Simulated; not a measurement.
**Relaxing SbRh in the wurtzite type**

First guess:

```
CELL_PARAMETERS angstrom
4.40596 0.00000 0.00000
-2.20298 3.81568 0.00000
0.00000 0.00000 7.18172
ATOMIC_POSITIONS crystal
Rh 0.33333 0.66667 0.00000
Rh 0.66667 0.33333 0.50000
Sb 0.33333 0.66667 0.37600
Sb 0.66667 0.33333 0.87600
```

Level of theory: DFT, PBE, PAW with the program's default frozen-core files, scalar-relativistic.

Cell and atoms relax within the symmetry of the start on a 10×10×5 k mesh with 0.08 eV Fermi–Dirac smearing.

The start is built from a prototype, known or not as a phase of this compound; the cutoff is 420 eV.

No spin–orbit coupling, which matters for the heavy atoms here.

What is the pressure of the first guess?

-9.28 GPa.

What does it relax to?

a = 4.532 Å, b = 4.532 Å, c = 5.320 Å, α = 90.00°, β = 90.00°, γ = 120.00° (conventional cell), 23.65 Å³ per atom:
```cif
data_structure
_symmetry_space_group_name_H-M 'P6_3/mmc'
_symmetry_Int_Tables_number 194
_cell_length_a 4.5316
_cell_length_b 4.5316
_cell_length_c 5.3199
_cell_angle_alpha 90.000
_cell_angle_beta 90.000
_cell_angle_gamma 120.000
_cell_volume 94.61
loop_
_atom_site_label
_atom_site_type_symbol
_atom_site_symmetry_multiplicity
_atom_site_Wyckoff_symbol
_atom_site_fract_x
_atom_site_fract_y
_atom_site_fract_z
_atom_site_occupancy
Rh1 Rh 2 d 0.33333 0.66667 0.75000 1
Sb1 Sb 2 c 0.33333 0.66667 0.25000 1
```

How much energy does the relaxation release?

228 meV/atom.

Timing: the run behind this (4 atoms in its input) needed 4.4 min of wall time on one thread (processor not recorded). Launch command: `dft run input.yaml --threads 1 --pin off --max-ram 3072MiB --backend cpu --events-out ev --progress --plain --runs-dir out`. The program was a development build.
